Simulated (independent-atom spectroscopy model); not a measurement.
Calculated: specular X-ray reflectivity by Parratt recursion with Névot-Croce roughness and Henke factors; no beam divergence or background; θ is the grazing angle of incidence, not 2θ. Photon energy 6930.3 eV (λ = 1.7890 Å).

Problem. A film of Be lies on SiO₂ (density 2.2 g/cm³, roughness 0.62 nm). What thickness, density and surface roughness give this curve?

```
θ (°)  log₁₀ R
 0.08     0.00
 0.11     0.00
 0.14     0.00
 0.17     0.00
  0.2     0.00
 0.23    -0.10
 0.26    -0.67
 0.29    -1.45
 0.32    -1.29
 0.35    -2.24
 0.38    -2.05
 0.41    -1.91
 0.44    -2.53
 0.47    -2.76
  0.5    -2.37
 0.53    -2.65
 0.56    -3.40
 0.59    -2.89
 0.62    -2.83
 0.65    -3.37
 0.68    -3.59
 0.71    -3.16
 0.74    -3.31
 0.77    -4.01
  0.8    -3.71
 0.83    -3.47
 0.86    -3.79
 0.89    -4.43
 0.92    -3.88
 0.95    -3.80
 0.98    -4.29
 1.01    -4.60
 1.04    -4.09
 1.07    -4.15
  1.1    -4.81
 1.13    -4.70
 1.16    -4.32
 1.19    -4.52
 1.22    -5.31
 1.25    -4.81
```

Solution. The curve was made with thickness 44.7 nm, density 1.84 g/cm³ and roughness 0.78 nm. In a fit the fringe spacing fixes the thickness, the fringe contrast the density (the film is lighter than the substrate, whose critical angle can dominate), and the decay at high angle the roughness. Three successive clear minima on this grid, from 1.01° to 1.22°, give λ/(2Δsin θ) ≈ 49 nm without a refraction correction.
